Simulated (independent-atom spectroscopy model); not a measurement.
Electron backscattering and penetration of Dy₂CdPd₂

Material: Dy₂CdPd₂, density 9.94 g/cm³ (from a DFT-relaxed cell). Monte Carlo simulation with 6000 electron tracks, free-atom Dirac elastic cross sections and the Joy-Luo stopping power; no straggling, secondaries or channelling.

Beam tilt 30° from the normal.

| beam (keV) | backscatter coefficient | mean exit energy / beam energy | depth holding 99 % of tracks (nm) | median deposition depth (nm) | radius holding 90 % of exits (nm) |
| --- | --- | --- | --- | --- | --- |
| 2 | 0.43 | 0.72 | 34 | 8.7 | 16 |
| 5 | 0.44 | 0.75 | 110 | 32 | 59 |
| 30 | 0.47 | 0.77 | 1800 | 510 | 980 |

Run: 1.1 s of CPU time on 1 thread of Intel(R) Xeon(R) Processor @ 2.60GHz (shared host), peak memory 0.87 GiB.
